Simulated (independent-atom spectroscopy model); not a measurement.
**GdCu₆: electron backscattering and penetration**

Material: GdCu₆, density 8.826 g/cm³ (from a DFT-relaxed cell). Monte Carlo simulation with 6000 electron tracks, free-atom Dirac elastic cross sections and the Joy-Luo stopping power; no straggling, secondaries or channelling.

Beam tilt 70° from the normal.

| beam (keV) | backscatter coefficient | mean exit energy / beam energy | depth holding 99 % of tracks (nm) | median deposition depth (nm) | radius holding 90 % of exits (nm) |
| --- | --- | --- | --- | --- | --- |
| 3 | 0.59 | 0.78 | 45 | 10 | 29 |
| 7 | 0.60 | 0.81 | 170 | 41 | 100 |
| 10 | 0.61 | 0.81 | 300 | 73 | 180 |

Run: 0.45 s of CPU time on 1 thread of Intel(R) Xeon(R) Processor @ 2.60GHz (shared host), peak memory 0.87 GiB.
